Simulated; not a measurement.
### Question
Each is relaxed and computed with DFT-PBE with PAW potentials. Which is the only metal?
A) SiC, Pnma (Si on 4c, C on 4c)
B) WSe2, P6_3/mmc (W on 2c, Se on 4f)
C) Si2W, P6/mmm (W on 1a, Si on 2d)
D) SiO2, CdI2 type

### Answer
C, Si2W, P6/mmm (W on 1a, Si on 2d). Si2W: metal; WSe2: gap 1.47 eV (indirect); SiO2: gap 6.25 eV (indirect); SiC: gap 2.54 eV (indirect). Constructed cells (a structure type filled with these elements, in neither database checked): Si2W, P6/mmm (W on 1a, Si on 2d); SiO2, CdI2 type. Typed or built starts, not in the databases checked: SiC, Pnma (Si on 4c, C on 4c). Not the usual ambient phase: Si2W, P6/mmm (W on 1a, Si on 2d); SiO2, CdI2 type; SiC, Pnma (Si on 4c, C on 4c). Relaxed far from the usual cell of the phase: WSe2, P6_3/mmc (W on 2c, Se on 4f). Weakly bound layers, chains or molecules computed without a dispersion correction, so cells and soft constants are ill determined: WSe2, P6_3/mmc (W on 2c, Se on 4f); SiO2, CdI2 type. All cells were relaxed under the symmetry of their starts (and spin orders); stability against distortions was not tested throughout. Rows with no word on spin ran without spin polarisation. Scalar-relativistic: spin–orbit coupling is off unless named, which matters more the heavier the elements.

Potentials: the later of the program's two PAW sets.
